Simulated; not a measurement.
Au (hcp (Mg type), P6_3/mmc) at seven volumes, LDA in a plane-wave PAW code, shape and atoms relaxed at each. One row is withheld.

```tsv
V (Å³/atom)	P (GPa)
15.097	23.68
15.595	14.17
16.093	6.37
16.590	0.00
17.088	-5.21
17.586	-9.42
18.084	?
```

Fit the shown pressures and predict the withheld one.

P = (3/2)B₀(x^(7/2) − x^(5/2))[1 + (3/4)(B′ − 4)(x − 1)] with x = (V₀/V)^(2/3). Least squares on the six rows gives V₀ = 16.591 Å³/atom, B₀ = 191 GPa, B′ = 5.76. At V = 18.084, x = 0.9442 and P = -12.83 GPa. The run itself gave -12.77 GPa.

The workflow started from an entry of the Crystallography Open Database (COD), which files this formula under 2 space groups. It is not the phase usual at ambient conditions (space group No. 225). The cell was relaxed with LDA under the symmetry of its start; of distortions, only those at the zone centre were tested. Spin–orbit coupling is left out wherever it is not named.

Potentials: the earlier of the program's two PAW sets. The files were generated under PBE; for other functionals the program regenerates the frozen cores, and for LDA and PBEsol the local potential too.
